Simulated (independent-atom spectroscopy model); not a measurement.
## Simulated characterisation of ErSi₂Ni₂

Density 7.629 g/cm³ (from a cell in the Crystallography Open Database); formula mass 341 g/mol; mass fractions Er 49.1 %, Si 16.5 %, Ni 34.4 %.

**X-ray fluorescence.** Simulated primary fluorescence of a thick homogeneous sample (Sherman equation, xraylib cascade cross sections); no secondary enhancement or detector response. Only a fixed set of main lines is modelled (Kα, Kβ; from Sc Lℓ, Lη, Lα, Lβ1-4,6,15, Lγ1-3; from Gd Mα and Mβ, which are rough), and Siegbahn partners within 80 eV are merged at their weighted mean. Lines under 1 keV or 0.3 % are left out.

Conditions: 17.479 keV photons, incidence 45°, take-off 45° from the surface.

```
energy (keV)  assignment  relative intensity  depth (μm)
       1.405    Er Mα1,2                0.37        0.36
       6.151       Er Lℓ                 1.4         3.9
       6.944    Er Lα1,2                40.8         4.9
       7.058       Er Lη                0.71         5.1
       7.472    Ni Kα1,2               100.0         5.6
       7.745      Er Lβ4                 5.9         6.0
       7.811      Er Lβ1                31.4         6.1
       7.909      Er Lβ6                0.52         6.2
       7.939      Er Lβ3                 8.4         6.2
       8.189   Er Lβ2,15                 9.2         6.6
       8.265    Ni Kβ1,3                16.1         6.7
       9.088      Er Lγ1                 3.1         3.4
       9.412    Er Lγ2,3                 1.8         3.1
```

The depth is the 1/e sampling depth of each line in this geometry.

**Electron-excited X-ray lines.** Line intensities are computed for a thin foil, without absorption or detector efficiency. Only a fixed set of main lines is modelled (Kα, Kβ; from Sc Lℓ, Lη, Lα, Lβ1-4,6,15, Lγ1-3; from Gd Mα and Mβ, which are rough), and Siegbahn partners within 80 eV are merged at their weighted mean. Lines under 0.5 % are left out.

Conditions: 200 keV beam, spectrum up to 10 keV.

```tsv
energy (keV)	assignment	relative intensity
0.743	Ni Lℓ	6.9
0.760	Ni Lη	1.8
0.851	Ni Lα1,2	93.4
0.868	Ni Lβ1	25.7
0.940	Ni Lβ3,4	5.0
1.405	Er Mα1,2	60.7
1.449	Er Mβ	20.8
1.740	Si Kα1,2	88.1
1.836	Si Kβ1,3	2.4
6.151	Er Lℓ	2.1
6.944	Er Lα1,2	49.6
7.058	Er Lη	0.58
7.472	Ni Kα1,2	100.0
7.745	Er Lβ4	4.1
7.811	Er Lβ1	21.8
7.909	Er Lβ6	0.50
7.939	Er Lβ3	5.6
8.189	Er Lβ2,15	8.4
8.265	Ni Kβ1,3	13.6
9.088	Er Lγ1	3.8
9.412	Er Lγ2,3	2.4
```

**Photon attenuation.** Mixture-rule values, computed from tabulated elemental coefficients (Elam et al. 2002): photoabsorption, coherent and incoherent scattering.

```csv
hν (keV),μ/ρ (cm²/g),half-value layer (mm),photo (%),coherent (%),incoherent (%)
3.8,637.0,0.00143,99.2,0.8,0.0
5.15,292.8,0.00310,98.5,1.5,0.0
8.048,91.55,0.00992,96.5,3.4,0.1
10,231.1,0.00393,98.9,1.1,0.0
13.5,105.9,0.00858,98.2,1.7,0.1
40,5.780,0.157,90.6,7.4,2.1
59.54,7.397,0.123,95.3,3.1,1.7
100,1.964,0.463,89.0,4.8,6.1
140.5,0.8516,1.07,80.5,6.1,13.4
150,0.7307,1.24,78.3,6.3,15.4
```

**Photoelectron survey.** Simulated without chemical shifts from Dirac-Slater cross sections, dipole angular factors and TPP-2M paths; analyser transmission is flat. The TPP-2M gap parameter is set to 0, which shortens the paths if the solid is an insulator. Listed are full shells bound by more than 14 eV, with kinetic energy above 150 eV and area above 1 % of the strongest (a doublet is listed only if both partners pass the cuts on binding and kinetic energy, and then whole if its stronger partner passes 1 %); Auger lines and the 2s levels of N, O and F are left out, and shallow levels are bands in real solids.

Conditions: photon energy 1486.7 eV, 54.7° between source and analyser.

```
binding energy (eV)  assignment  relative intensity
               24.7    Er 5p3/2                 3.8
               31.4    Er 5p1/2                 1.8
               50.6       Er 5s                 1.9
               66.2    Ni 3p3/2                18.6
               68.0    Ni 3p1/2                 9.6
               99.2    Si 2p3/2                 6.8
               99.8    Si 2p1/2                 3.5
              110.8       Ni 3s                11.2
              149.7       Si 2s                11.7
              167.6       Er 4d                76.0
              320.2    Er 4p3/2                24.5
              366.2    Er 4p1/2                10.6
              449.8       Er 4s                 8.5
              852.7    Ni 2p3/2               100.0
              870.0    Ni 2p1/2                50.7
             1008.6       Ni 2s                30.4
```
